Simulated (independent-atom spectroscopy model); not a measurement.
Calculated: refractive index n = 1 − δ + i β from Henke atomic scattering factors, independent atoms; the tables cover 30 eV to 30 keV.

The intended calculation: Rb₂ScAgF₆, density 4.008 g/cm³, photon energy 5414.7 eV.

Q: This was typed. What does the program do?

```yaml
formula: Rb6ScAgF2
density: 4.008   # g/cm3
photon_energy: 5414.7   # eV
```

A: It runs and returns δ = 2.480e-05, β = 2.488e-06. The atom counts were typed in reverse order, Rb₆ScAgF₂ for Rb₂ScAgF₆. The sound input gives δ = 2.536e-05 and β = 2.400e-06.
